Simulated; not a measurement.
Here is the system:

FeNi₃:
```
FeNi3
1.0
    3.51423     0.00000     0.00000
    0.00000     3.51423     0.00000
    0.00000     0.00000     3.51423
Fe Ni
1 3
Direct
  0.00000   0.00000   0.00000
  0.00000   0.50000   0.50000
  0.50000   0.00000   0.50000
  0.50000   0.50000   0.00000
```
The run is spin-polarised.

This is the r²SCAN-relaxed structure.

Problem. All from the unnamed program at the r²SCAN level (PAW), unless another level is named. Give the Bader charges.

Solution. Fe +0.52, Ni -0.17 e.

Space group Pm-3m (Cu3Au type). Symmetry was held in the r²SCAN relaxation. Magnetic state: ferromagnetic, chosen from 5 collinear starts compared on coarse meshes (ties went to the first, and starts can fall back to one state), not a proven ground state. Textbook magnetic order: ferromagnetic. Other orbital occupations within this spin state were not tried. For itinerant 3d metals, meta-GGAs of the SCAN family and hybrids are commonly reported to give too large moments.

Potentials: the later of the program's two PAW sets.
